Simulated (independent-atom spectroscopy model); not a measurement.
## Neutron scattering length density of Li₂H₂Pd

Material: Li₂H₂Pd, density 4.185 g/cm³ (from a DFT-relaxed cell). Calculated from tabulated bound coherent scattering lengths (real part) and cross sections, with absorption scaled as 1/v; nuclear scattering only.

Input settings:

```yaml
task: "neutron"
elements: ["Li", "H", "Pd"]
counts: [2, 2, 1]
density: 4.185   # g/cm^3
wavelength: 2.5   # A
hydrogen: "deuterium"
```

Wavelength 2.5 Å, hydrogen as deuterium at the same cell volume (the density given is that of the natural compound).

- Scattering length density: 3.19 × 10⁻⁶ Å⁻²
- Critical q: 0.0127 Å⁻¹
- Absorption coefficient: 4.24 cm⁻¹
- Incoherent coefficient: 0.124 cm⁻¹
- N × coherent cross section (no crystal structure): 0.340 cm⁻¹
- 1/e length, absorption and incoherent: 2.29 mm
- X-ray scattering length density at Cu Kα (rₑNΣf₁, Henke): 31.5 × 10⁻⁶ Å⁻²
